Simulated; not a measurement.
**RaF2 in the fluorite structure**

Level of theory: DFT, LDA, scalar-relativistic, no spin polarisation; plane waves to 600 eV with PAW datasets, 8×8×8 k-mesh, Gaussian smearing of 0.05 eV; PAW files: the program's generated set soft_2.

```cif
data_structure
_symmetry_space_group_name_H-M 'P 1'
_symmetry_Int_Tables_number 1
_cell_length_a 4.4187
_cell_length_b 4.4187
_cell_length_c 4.4187
_cell_angle_alpha 60.000
_cell_angle_beta 60.000
_cell_angle_gamma 60.000
_cell_volume 61.01
loop_
_atom_site_label
_atom_site_type_symbol
_atom_site_fract_x
_atom_site_fract_y
_atom_site_fract_z
_atom_site_occupancy
Ra1 Ra 0.00000 0.00000 0.00000 1
F1 F 0.25000 0.25000 0.25000 1
F2 F 0.75000 0.75000 0.75000 1
```

The start was a prototype's sites filled with these elements; the Crystallography Open Database holds the compound in this structure.

At this volume the pressure is -0.38 GPa; it isn't quite the equilibrium of this level of theory.

Path: Γ–X–U | K–Γ–L–W–X, with Γ = (0.000, 0.000, 0.000), X = (0.500, 0.000, 0.500), U = (0.625, 0.250, 0.625), K = (0.375, 0.375, 0.750), L = (0.500, 0.500, 0.500), W = (0.500, 0.250, 0.750) in reciprocal vectors of the calculation's cell.

Bands as a text map, energy in eV from the Fermi level (dashes), each leg drawn with the same width:
```
  4.86 |                 ***        *      *            
  4.57 |    *           *                   *           
  4.29 |   * **    *****           *         ********   
  4.00 |       ****         *                        ***
  3.71 |  *                       *                     
  3.43 |                     *                          
  3.14 | *                    *  *                      
  2.86 |*                      **                       
  2.57 |                                                
  2.29 |                                                
  2.00 |                                                
  1.71 |                                                
  1.43 |                                                
  1.14 |                                                
  0.86 |                                                
  0.57 |                                                
  0.29 |                                                
  0.00 |------------------------------------------------
 -0.29 |                                                
 -0.57 |                                                
 -0.86 |                                                
 -1.14 |                                                
 -1.43 |                                                
 -1.71 |                                                
 -2.00 |                                                
 -2.29 |                                                
 -2.57 |                                                
 -2.86 |     *           ***                            
        Γ      X      UK       Γ       L       W       X
```

Question: By these bands, is it a metal or an insulator, and if it has a gap, where are the band edges on this path?

Answer: An insulator with a gap of 5.89 eV on the path, the valence band topping between K and Γ and the conduction band bottoming at Γ; the smallest direct gap is 6.14 eV.

Formal charges Ra²⁺, F⁻ balance and leave closed shells on every ion, so a band insulator is expected, and the gap is 5.89 eV.

Within 0.6 eV of the edges the projected states are 92 % F 2p at the top of the valence band and 82 % Ra 7s at the bottom of the conduction band. The lowest excitation takes an electron from F back to Ra, as in ionic insulators.

Kohn–Sham gaps of semilocal functionals lie under measured ones, often by a third or more. No spin–orbit coupling, a notable omission for heavy elements.

Cost: the LDA single point behind this (3 atoms in its input) took 9.8 s (wall time) on 4 threads of Arm Neoverse N1. Command: `dft run input.yaml --threads 4 --pin off --max-ram 4096MiB --backend cpu --events-out ev --progress --plain --runs-dir out`. The host was shared, and the program was a development build.
